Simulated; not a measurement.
ZnSe in space group P-6m2 (No. 187; Zn on 1a, Se on 1f) at seven volumes, DFT-PBEsol with PAW potentials, shape and atoms relaxed at each. One row is withheld.

| V (Å³/atom) | P (GPa) |
|---|---|
| 17.310 | 8.23 |
| 17.880 | 5.00 |
| 18.451 | 2.26 |
| 19.022 | 0.09 |
| 19.592 | ? |
| 20.163 | -3.55 |
| 20.734 | -4.94 |

Fit the shown pressures and predict the withheld one.

P = (3/2)B₀(x^(7/2) − x^(5/2))[1 + (3/4)(B′ − 4)(x − 1)] with x = (V₀/V)^(2/3). Least squares on the six rows gives V₀ = 19.029 Å³/atom, B₀ = 69.9 GPa, B′ = 4.56. At V = 19.592, x = 0.9807 and P = -1.91 GPa. The run itself gave -1.91 GPa.

A made-up cell: these elements were put on the sites of a structure type; neither database checked (COD, Materials Project) lists it. It is not the phase usual at ambient conditions (space group No. 216). The cell keeps a stress of up to 0.3 GPa. The cell was relaxed with PBEsol under the symmetry of its start; of distortions, only those at the zone centre were tested.

Potentials: the earlier of the program's two PAW sets. The files were generated under PBE; for other functionals the program regenerates the frozen cores, and for LDA and PBEsol the local potential too.
